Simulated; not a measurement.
Consider the following.

GaS:
```cif
data_Ga4S4
_chemical_formula_sum 'Ga4 S4'
_space_group_name_H-M_alt 'P 1'
_space_group_IT_number 1
_cell_length_a 3.57998
_cell_length_b 3.57998
_cell_length_c 15.59083
_cell_angle_alpha 90.000
_cell_angle_beta 90.000
_cell_angle_gamma 120.000
loop_
_space_group_symop_operation_xyz
  'x, y, z'
loop_
_atom_site_label
_atom_site_type_symbol
_atom_site_fract_x
_atom_site_fract_y
_atom_site_fract_z
_atom_site_occupancy
Ga1 Ga 0.33333 0.66667 0.17187 1
Ga2 Ga 0.66667 0.33333 0.67187 1
Ga3 Ga 0.33333 0.66667 0.32813 1
Ga4 Ga 0.66667 0.33333 0.82813 1
S1 S 0.33333 0.66667 0.60340 1
S2 S 0.66667 0.33333 0.10340 1
S3 S 0.33333 0.66667 0.89660 1
S4 S 0.66667 0.33333 0.39660 1
```

This is the r²SCAN+D4-relaxed structure.

Q: All from DFT-r²SCAN+D4 with PAW potentials, unless another level is named. Predict the HSE06 gap on the r²SCAN+D4 cell.

A: 2.34 eV.

Q: Next, the gap with spin–orbit coupling?

A: 1.92 eV.

Q: Predict the smallest direct gap on the standard path.

A: 2.27 eV.

Q: Next, the weight of the conduction-edge state by species (Voronoi cells)?

A: Ga 61 %, S 39 %.

Q: What about the valence-band maximum?

A: at Γ.

Q: What about the conduction-band minimum?

A: at M (3 equivalent valleys).

Space group P6_3/mmc. The r²SCAN+D4 relaxation kept the symmetry of its start; phonons on a q-mesh show no instability. Scalar-relativistic: spin–orbit coupling is off unless named, which matters more the heavier the elements.

Potentials: the later of the program's two PAW sets.
